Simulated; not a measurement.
With the unnamed program at the r²SCAN level (PAW), TeO2 in the orthorhombic phase (P2_12_12_1; Te on 4a, O on 4a, O on 4a) relaxes to a = 4.435 Å, b = 4.884 Å, c = 8.780 Å. O on 4a has 2 nearest neighbours from 1.90 Å (bent). Its formation energy from the elements is -1.03 eV/atom, with no fitted shifts.

The Kohn–Sham gap is 3.50 eV (indirect).

The workflow started from a Materials Project entry (that database holds measured and hypothetical structures alike); the Crystallography Open Database files this formula in space group No. 19, but the cells were not matched. Whether it is the stable phase at ambient conditions was not checked. The cell was relaxed with r²SCAN under the symmetry of its start; whether a distortion lowers the energy is not shown. The references are the lowest solids computed at this level, not always the standard phases (solids in place of the gases). Spin–orbit coupling is left out wherever it is not named.

Potentials: the earlier of the program's two PAW sets. The files were generated under PBE; for other functionals the program regenerates the frozen cores, and for LDA and PBEsol the local potential too.
